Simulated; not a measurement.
TiBe12 (space group I4/mmm)

```xyz
13
Lattice="-3.6493 3.6493 2.0634 3.6493 -3.6493 2.0634 3.6493 3.6493 -2.0634" Properties=species:S:1:pos:R:3 pbc="T T T"
Ti     0.0000     0.0000     0.0000
Be     1.8247     1.8247    -1.0317
Be     1.8247    -1.8247     1.0317
Be     1.8247     1.8247     1.0317
Be    -1.8247     1.8247     1.0317
Be     0.0000     2.5624     0.0000
Be     0.0000     4.7362     0.0000
Be     4.7362     0.0000     0.0000
Be     2.5624     0.0000     0.0000
Be     3.6493     2.0654     0.0000
Be     0.0000     1.5839     2.0634
Be     1.5839     0.0000     2.0634
Be     2.0654     3.6493     0.0000
```

The slice is a (100) plane (indices of the conventional cell) through the point (0.000, 0.351, 0.351) (fractional), spanned by u = [110] and v = [101] in vectors of this cell: u (4.13 Å) and v (7.30 Å, at 90° to u). It covers one period; positions are fractions (u, v).

These are PBEsol (plane waves to 420 eV, PAW, scalar-relativistic) values and carry that method's errors. k mesh 10×10×10. These are valence fields of a PAW run, semicore shells included where kept as valence: close to a nucleus they are smooth pseudo fields. This structure of TiBe12 comes from the Materials Project and wasn't matched to a measured cell, so whether it has been observed is unchecked. TiBe12 is run without spin polarisation. TiBe12 was relaxed with its symmetry unable to fall.

Problem. Predict the map of the electrostatic potential energy of an electron, from the cell's mean on the slice.

Solution. 
```
|xxx-%%*+*%%-xx|
|xxx*@%#*#%@*xx|
|-=*#%##*##%#*=|
|##*==+***+==*#|
|#*-xx:*#*-xx-*|
|+=xxxx*%*xxxx=|
|++:xx=%@%=xx:+|
|#**++#@@@#++**|
|+*#%@@%%%@@%#*|
|xx+%@%*+*%@%+x|
|xxx*%*-.-*%*xx|
|xxx+#+. .+#+xx|
|xxx*%*-.-*%*xx|
|xx+%@%*+*%@%+x|
|+*#%@@%%%@@%#*|
|#**++#@@@#++**|
|++:xx=%@%=xx:+|
|+=xxxx*%*xxxx=|
|#*-xx-*#*:xx-*|
|##*==+***+==*#|
|-=*#%##*##%#*=|
|xxx*@%#*#%@*xx|
|xxx-%%*+*%%-xx|
|xxxx%%*=*%%xxx|
```
Scale: ten equal steps from 1.22 (start of ' ') to 8.08 (end of '@'), in the order ' .:-=+*#%@'. Values: electrostatic potential energy of an electron, from the cell's mean, in eV. The map has 14 points along u (one character each, u = 0 at the left) and 24 along v (v = 0 in the bottom row). Points within 0.9 Å of a nucleus are blanked (x), as the pseudised field means little there. The zero, the cell's mean, hangs on the PAW cores.
